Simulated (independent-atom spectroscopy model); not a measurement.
## X-ray reflectivity of TiO₂ / Si

Simulated: specular X-ray reflectivity by Parratt recursion with Névot-Croce roughness and Henke factors; no beam divergence or background; θ is the grazing angle of incidence, not 2θ. Photon energy 8047.8 eV; layers from the top.

```
layer  density (g/cm³)  thickness (nm)  roughness of its top (nm)
 TiO₂             3.79            3.13                       0.32
   Si             2.33       substrate                       0.34
```

(θ (°), log₁₀ R): (0.100, -0.02), (0.150, -0.03), (0.200, -0.06), (0.250, -0.72), (0.300, -1.15), (0.350, -1.43), (0.400, -1.64), (0.450, -1.82), (0.500, -1.98), (0.550, -2.12), (0.600, -2.26), (0.650, -2.39), (0.700, -2.52), (0.750, -2.65), (0.800, -2.78), (0.850, -2.91), (0.900, -3.05), (0.950, -3.18), (1.000, -3.33), (1.050, -3.47), (1.100, -3.62), (1.150, -3.78), (1.200, -3.94), (1.250, -4.10), (1.300, -4.26), (1.350, -4.40), (1.400, -4.53), (1.450, -4.62), (1.500, -4.67), (1.550, -4.69), (1.600, -4.70), (1.650, -4.69), (1.700, -4.68), (1.750, -4.68), (1.800, -4.68), (1.850, -4.69), (1.900, -4.71), (1.950, -4.74), (2.000, -4.77), (2.050, -4.81)

The reflectivity stays below one half from 0.25° on. Away from its ends the grid shows no minima deeper than 0.02 in log₁₀ R, and log₁₀ R is -4.8 at 2.05°.
